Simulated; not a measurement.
TeMo in space group Cmcm (No. 63; Te on 4c, Mo on 4c), DFT-PBE with PAW potentials, all energies at zero smearing, with the estimated change up to a 700 eV cutoff added, with one set of potentials and settings (totals compare only within such a set). Cell of 4 atoms (2 Te, 2 Mo): -23870.524 eV.

```
element              reference phase  E (eV/atom)
-------  ---------------------------  -----------
Te       P3_221, 3 atoms in the cell   -6979.9590
Mo        Im-3m, 1 atoms in the cell   -4956.0212
```

Formation energy per atom, worked out: (-23870.524 − 2×(-6979.9590) − 2×(-4956.0212))/4 = 0.359 eV/atom (35 kJ per mol of atoms), at 0 K, without zero-point energy or fitted corrections.

The start of the workflow was typed in or built on a structure type; neither database checked (COD, Materials Project) lists it. Whether it is the stable phase at ambient conditions was not checked. The cell was relaxed with PBE under the symmetry of its start; its stability against distortions is not shown here. No spin polarisation was allowed. Its formation energy is positive at this level, so the cell may be metastable or incomplete. The references are the lowest solids computed at this level, not always the standard phases. Spin–orbit coupling is left out wherever it is not named.

Potentials: the later of the program's two PAW sets.
